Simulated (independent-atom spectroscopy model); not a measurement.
Calculated for a thin film: kinematic factor at the mean atomic weight, Rutherford cross section in the laboratory frame with L'Ecuyer screening, area = atoms × cross section. Energy loss, isotope splitting and nuclear resonances are left out, resolution is ideal, and atoms about as light as the ion give no peak. Conditions: 0.1 MeV ¹H ions, scattering angle 150°.

Task: Which composition gives this spectrum?

```tsv
energy (keV)	relative intensity
70.6	0.20
92.0	3.4
93.8	2.8
98.1	100.0
```

In this model the signal per atom, relative to the largest, is 0.00493 for the peak at 70.6, 0.0860 for the peak at 92.0, 0.141 for the peak at 93.8, 1.00 for the peak at 98.1.

A. Sc₂CoB₂Ir₅
B. Sc₂Co₂BIr₁₀
C. Sc₂Co₃BIr₇
D. Sc₂CoB₂Ir₃

Result: A. Assignments: 70.6 B, 92.0 Sc, 93.8 Co, 98.1 Ir. Intensity over signal per atom gives B 0.20/0.00493 ≈ 40, Sc 3.4/0.0860 ≈ 40, Co 2.8/0.141 ≈ 20, Ir 100.0/1.00 ≈ 100, in the ratio 2 : 2 : 1 : 5.
